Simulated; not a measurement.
Relaxed candidate structures of WC:

A. P6/mmm (No. 191), hP6; a = 5.296 Å, b = 5.296 Å, c = 2.864 Å, α = 90.00°, β = 90.00°, γ = 120.00°; C 3f (0.000, 0.500, 0.000); W 2d (0.333, 0.667, 0.500); W 1b (0.000, 0.000, 0.500)

B. Fm-3m (No. 225), cF8, rock salt type; a = 4.3647 Å, b = 4.3647 Å, c = 4.3647 Å, α = 90.00°, β = 90.00°, γ = 90.00°; C 4a (0.000, 0.000, 0.000); W 4b (0.500, 0.500, 0.500)

C. P-6m2 (No. 187), hP2, AFLOW prototype AB_hP2_187_d_a (B_h); a = b = 2.912 Å, c = 2.836 Å, α = β = 90.00°, γ = 120.00°; W 1b (0.000, 0.000, 0.500); C 1c (0.333, 0.667, 0.000)

### Question
Put the candidates in order of energy per atom, lowest first, for r2SCAN (plane waves to 500 eV, PAW, scalar-relativistic).

### Answer
C (reference, the lowest of the structures calculated here), B (+0.49 eV/atom), A (+1.15 eV/atom)

2 runs with a doubtful electronic state, a coarser numerical grid, an end not at rest or a source that can't be used are left out. 1 generated cell of layers, chains or molecules, poorly bound without dispersion, is left out. Each run could gain symmetry but not lose that of its start, so entries can be saddle points. C is the known structure of tungsten carbide, reached here from a distorted cell. A (drawn at random) and B (substituted) are generated cells that were not matched to a known phase here. Static energies at zero pressure. The runs use different k-meshes, so differences are rounded accordingly. No spin polarisation in the result.
